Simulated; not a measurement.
## How far is this Zn₂N from the hull?

These are results of DFT PBE, scalar-relativistic, plane waves, PAW, not measurements. Settings: cutoff 420 eV, Γ-centred meshes spaced at most about 0.3 Å⁻¹, and about 0.25 Å⁻¹ or finer for metals (2π included), Gaussian smearing. No spin polarisation.

Energies over the elements count from the elements' standard structures at the same level (N₂ as a molecule), with no fitted energy shifts.

All energies are static (0 K, no zero-point motion). An odd number of electrons in the primitive cell allows no gap without spin; a larger cell or a magnetic state could open one.

The competitors are the elements and 1 reference phase of this chemical system (from databases or known types: Zn3N2), relaxed at the same level; other known phases may be missing.

The candidate was reached from: close-packed metal layers stacked AB, changed on relaxing.

```
Zn N
1.0
     3.51004    0.00000    0.00000
    -1.75502    3.03978    0.00000
     0.00000    0.00000    3.99770
Zn N
2 1
Direct
  0.00000 0.00000 0.50000
  0.33333 0.66667 0.00000
  0.00000 0.00000 0.00000
```

Q: Where does it stand against these competitors?

A: Not stable. Its formation energy is 0.283 eV/atom. The lowest competing mixture at this composition is this:

| phase | space group | source | share of atoms | ΔE_f (eV/atom) |
| --- | --- | --- | --- | --- |
| Zn | - | element | 0.6667 | -0.0039 |
| N₂ gas | - | element | 0.3333 | 0.000 |

The lowest database cell of Zn (-0.0039) lies slightly below the reference, hence the non-zero entry.

The mixture lies at -0.003 eV/atom, and the candidate lies 0.29 eV/atom above it. The candidate matches no cell in the subsets of the Crystallography Open Database and the Materials Project at hand. Such a cell could exist only far from equilibrium. Shaken at random and relaxed again it fell by 45 meV/atom, so it probably isn't a firm minimum.
